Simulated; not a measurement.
Cs:
```cif
data_Cs
_chemical_formula_sum 'Cs1'
_space_group_name_H-M_alt 'P 1'
_space_group_IT_number 1
_cell_length_a 5.48708
_cell_length_b 5.48708
_cell_length_c 5.48708
_cell_angle_alpha 60.000
_cell_angle_beta 60.000
_cell_angle_gamma 60.000
loop_
_space_group_symop_operation_xyz
  'x, y, z'
loop_
_atom_site_label
_atom_site_type_symbol
_atom_site_fract_x
_atom_site_fract_y
_atom_site_fract_z
_atom_site_occupancy
Cs1 Cs 0.00000 0.00000 0.00000 1
```

This is the PBE-relaxed structure.

**Question.** All from PBE (plane waves, PAW), unless another level is named. Predict the density of states at the Fermi level.

**Answer.** 1.3 states/eV per atom (mean over ±0.08 eV).

**Question.** Next, the gap with spin–orbit coupling?

**Answer.** none (metallic).

Space group Fm-3m (fcc (Cu type)). A made-up cell: these elements were put on the sites of a structure type; the Crystallography Open Database files this formula in space group No. 225, but the cells were not matched. It is not the phase usual at ambient conditions (space group No. 229). Symmetry was held in the PBE relaxation; whether a distortion lowers the energy is not shown. Spin–orbit coupling is left out wherever it is not named.

Potentials: the later of the program's two PAW sets.
